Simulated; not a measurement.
**BaHgO3, settings compared**

input.yaml:

```yaml
crystal:
  lattice:
    - [0.04055, 4.211371, 4.23615]
    - [0.04055, -4.211371, 4.23615]
    - [4.207567, 0.0, -4.23615]
  atoms:
    - { symbol: O, position: [0.7235, 0.2765, 0.0] }
    - { symbol: O, position: [0.2765, 0.7235, 0.0] }
    - { symbol: Ba, position: [0.2532, 0.2532, 0.0042] }
    - { symbol: Ba, position: [0.7468, 0.7468, 0.9958] }
    - { symbol: Hg, position: [0.5, 0.0, 0.5] }
    - { symbol: Hg, position: [0.0, 0.5, 0.5] }
    - { symbol: O, position: [0.1926, 0.1926, 0.4476] }
    - { symbol: O, position: [0.8074, 0.8074, 0.5524] }
    - { symbol: O, position: [0.285, 0.715, 0.5] }
    - { symbol: O, position: [0.715, 0.285, 0.5] }
  symmetry: { tolerance: 0.0003 }
kpoints:
  mp_grid: { grid: [4, 4, 4], shift: [0, 0, 0] }
magnetization:
  spin_polarized: false
scf:
  occupations: { method: fermi_dirac }
hamiltonian:
  pseudopotentials: { kind: paw }
  xc: r2scan
basis:
  ecutwfc: 500
output:
  forces: true
  stress: true
  eigenvalues: true
```

Launch command:

```bash
dft run input.yaml --threads 1 --pin off --max-ram 2560MiB --backend cpu --events-out ev --progress --plain --runs-dir out
```

Origin of the cell: a known structure type with other elements, at an estimated volume, so it need not be a known compound.

The smearing width isn't typed, so it takes its default of 0.1 eV.

Output of this run (shortened):

```
Pseudopotentials: kind: paw
Pseudopotential: O, paw, valence charge 6, recommended cutoff 500 eV (meta_gga), O.paw
Pseudopotential: Ba, paw, valence charge 10, recommended cutoff 500 eV (meta_gga), Ba.paw
Pseudopotential: Hg, paw, valence charge 20, recommended cutoff 500 eV (meta_gga), Hg.paw
Functional definition: r2SCAN
  exchange = r2scan_x(k0 = k0, k1 = k1, a1 = a1)
  correlation = r2scan_c
Crystal: 10 atoms, lattice volume = 151.573 Å³
Basis set: ecut = 500 eV, 3839 PW (Γ), exchange–correlation on 180×180×180 points (64 copies of the dense FFT grid, shifted against one another)
Bands: 58, of which v1, the nominal top of the filled ones, is band 48 counted from 1 (47 counted from 0)
Symmetry: 4 space group operations
[… 11 lines left out …]
Initial density: superposition of atomic densities (neutral atoms: chi_scale 0, normalization atom), corrected by the library's trained network
Functional: x = r2scan, c = r2scan; τ floored in thin density (d = 2e-4 eV/Å³)
SCF iter   1: F=—  HF=-42992.494551 eV  Δρ=9.05e-3  dr2=9.06e-2  dr2_τ=3.38e-1  defer=26
SCF iter   2: F=—  HF=-42992.695152 eV  Δρ=5.44e-3  dr2=3.07e-2  dr2_τ=2.70e-3  defer=61
SCF iter   3: F=—  HF=-42992.689983 eV  Δρ=1.46e-3  dr2=4.15e-3  dr2_τ=5.23e-4  defer=61
SCF iter   4: F=—  HF=-42992.689597 eV  Δρ=8.72e-4  dr2=1.18e-3  dr2_τ=1.57e-4  defer=61
SCF iter   5: F=—  HF=-42992.689515 eV  Δρ=3.05e-4  dr2=1.99e-4  dr2_τ=1.48e-5  defer=61
SCF iter   6: F=—  HF=-42992.689494 eV  Δρ=1.12e-4  dr2=2.86e-5  dr2_τ=2.31e-6  defer=61
SCF iter   7: F=—  HF=-42992.689640 eV  Δρ=3.76e-5  dr2=3.06e-6  dr2_τ=2.91e-7  defer=61
SCF iter   8: F=—  HF=-42992.689640 eV  Δρ=2.04e-5  dr2=6.78e-7  dr2_τ=6.88e-8  defer=61
SCF iter   9: F=—  HF=-42992.689640 eV  Δρ=1.28e-5  dr2=2.35e-7  dr2_τ=3.13e-8  defer=61
SCF iter  10: F=-42992.689640 eV  HF=-42992.689640 eV  Δρ=4.34e-6  dr2=3.02e-8  dr2_τ=9.54e-10
SCF 1 converged in 10 iterations: F = -42992.689640 eV  dr2 = 3.02e-8
SCF converged after 10 iterations
Free energy (F): -42992.689640 eV
Harris-Foulkes:  -42992.689640 eV  (|F-HF|=1.52e-8)
Internal energy: -42992.577970 eV  (E = F + TS)
E sigma→0 (E₀):  -42992.633805 eV
Entropy (-TS):   -0.111670 eV (-11.167 meV/atom)
Fermi energy:    9.807202 eV
--- Per-component energies (eV) ---
  E_band       = -944.560849
  E_kinetic    = 2587.820122
  E_local      = -8878.432247  (includes V_loc(G=0)·N_el)
  E_nonlocal   = 546.339095
  E_hartree    = 3704.661709
  E_xc         = -1170.771027
  E_vxc        = -1507.224638  (∫ρ·V_xc dr)
  E_paw        = -31396.610305  (= ΣΔE_a)
  E_vpaw       = -1196.628311  (= ΣTr[D̂ρ^β])
  E_aug_tail   = 0.006540  (compensation charges beyond the density's cutoff)
  E_vtau       = 94.242878  (kinetic-family band-sum trace: ∫τ·v_τ [+ j·A + Jᵃ·Aᵃ] dr)
  E_ewald      = -8385.243188
  E_core_change = -0.348669  (= ΣΔE_core)
  E_smearing   = -0.111670  (= −TS)
  Σ components = -42992.689640   (vs F -42992.689640, Δ=0.00e0)
--- Forces (eV/Å), atoms counted from 1 ---
  atom   1  O      0.000000     0.044882     0.000000
[… 4 lines left out …]
  atom   6  Hg     0.000000     0.000000     0.000000
  atom   7  O      0.118256     0.000000     0.093804
  atom   8  O     -0.118256     0.000000    -0.093804
  atom   9  O      0.000000    -0.131870     0.000000
  atom  10  O      0.000000     0.131870     0.000000
  max |Σ_I F_I| component: 1.39e-17 eV/Å
--- Stress (GPa, compression-positive) ---
        0.784372       0.000000       0.501218
        0.000000       0.184091       0.000000
        0.501219       0.000000       0.168670
  P = ⅓ Tr σ = 0.3790 GPa (3.790 kbar)
```

The same input was run again with these changes:

1. `basis.ecutrho_ratio` default → 12; `scf.occupations.method` fermi_dirac → cold; `scf.occupations.width` default → 0.025
2. `kpoints.mp_grid.grid` [4, 4, 4] → [3, 3, 3]
3. `scf.algorithm` default → direct_min
4. `scf.max_iter` default → 5

```csv
run,end,SCF iterations,P (GPa),max force component (eV/Å),moment (μB),ΔE(σ→0) (meV/atom)
base,converged,10,0.38,0.132,–,0
1,converged,10,0.34,0.144,–,1.71
2,converged,10,0.30,0.091,–,-7.73
3,converged,7,0.38,0.132,–,0.00
4,SCF not converged,5,–,–,–,–
```

Energies are compared only where functional, datasets, charge and starting cell are the same.

Not properties of the system: run 2 (too coarse or loose: `kpoints.mp_grid.grid` = [3, 3, 3]).

Caveats of the base run: no spin, though holes on the anions or broken bonds may carry moments; no spin-orbit coupling, though heavy elements are present; the k mesh is coarse if the cell is a metal.

The base run ran for 38 s on 1 thread of Arm Neoverse V1 (shared host), peak memory 0.89 GiB, from the program's own first density.
